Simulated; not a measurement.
Given:

CsSnBr₃:
Space group Pm-3m (No. 221); a = b = c = 5.819 Å, α = β = γ = 90.00°

```tsv
atom	site	symmetry	x	y	z
Cs	1a	m-3m	0.0000	0.0000	0.0000
Sn	1b	m-3m	0.5000	0.5000	0.5000
Br	3c	4/mm.m	0.0000	0.5000	0.5000
```

This is the r²SCAN-relaxed structure.

Task: All from r²SCAN in a plane-wave PAW code, unless another level is named. Give the band gap.

Result: 0.61 eV (direct).

Task: Predict the electron effective mass with spin–orbit coupling.

Result: 0.059 mₑ (isotropic).

Task: Next, the hole effective mass with spin–orbit coupling?

Result: 0.042 mₑ (isotropic).

Symmetry was held in the r²SCAN relaxation; of distortions, only those at the zone centre were tested. Scalar-relativistic: spin–orbit coupling is off unless named, which matters more the heavier the elements.

Potentials: the later of the program's two PAW sets.
